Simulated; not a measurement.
## Convex hull of Y–Cl

Theory: DFT PBE, scalar-relativistic, plane waves, PAW. All cells share a 420 eV cutoff and Γ-centred k meshes spaced at most about 0.3 Å⁻¹ (about 0.25 or finer for metals, 2π included). No spin polarisation.

Energies over the elements count from the elements' standard structures at the same level (Cl₂ as a molecule), with no fitted energy shifts.

Temperature and zero-point effects are left out. The k mesh leaves some 4 meV/atom of noise in the energy of each metallic cell. Weakly bound directions are ill-defined at this level, which has no dispersion term (YCl R-3m, YCl2 I4_1/amd, YCl3 C2/m). Kohn–Sham gaps at this level usually fall short of measured ones. In Y3Cl2 R-3m, Y3Cl4 Pm-3m an odd number of electrons in the primitive cell allows no gap without spin; a larger cell or a magnetic state could open one. A magnetic state wasn't ruled out in cells without spin, among them Y3Cl2 R-3m, Y3Cl4 Pm-3m.

Database cells and invented structures were relaxed alike (other known phases may be missing); the table has the lowest at each composition. Materials Project cells can be hypothetical.

| phase | lowest structure | reached from | V (Å³/atom) | ΔE_f (eV/atom) | above hull (eV/atom) | gap on mesh (eV) |
| --- | --- | --- | --- | --- | --- | --- |
| Y3Cl | R-3c (No. 167) | anti-AlF3 type (R-3c) | 28.6 | -0.676 | 0.119 | 0.00 |
| Y3Cl2 | R-3m (No. 166) | anti-tetradymite type (R-3m) | 25.6 | -1.057 | 0.214 | 0.00 |
| YCl | R-3m (No. 166) | a cell as deposited in COD | 30.9 | -1.500 | 0.089 | 0.00 |
| Y3Cl4 | Pm-3m (No. 221) | W3N4 type (Pm-3m) | 24.0 | -1.426 | 0.390 | 0.00 |
| Y2Cl3 | C2/m (No. 12) | a Materials Project cell | 27.7 | -1.906 | 0.000 | 0.79 |
| Y3Cl5 | Im-3m (No. 229) | Fe5Co3 type (Im-3m) | 21.8 | -1.353 | 0.629 | 0.00 |
| YCl2 | I4_1/amd (No. 141) | ThSi2 type (I4_1/amd) | 27.9 | -1.957 | 0.150 | 0.00 |
| YCl3 | C2/m (No. 12) | a cell as deposited in COD | 35.7 | -2.357 | 0.000 | 5.00 |

On the hull of the phases computed: Y2Cl3, YCl3. The deepest is YCl3 at -2.357 eV/atom.

YCl in this cell would release 89 meV/atom by parting into 16.7 % Y + 83.3 % Y2Cl3 (shares of atoms). Y3Cl in this cell would release 119 meV/atom by parting into 58.3 % Y + 41.7 % Y2Cl3 (shares of atoms). YCl2 in this cell would release 150 meV/atom by parting into 44.4 % YCl3 + 55.6 % Y2Cl3 (shares of atoms). Some structure types and database cells were kept out of the candidates from the start, so a known form may be missing.
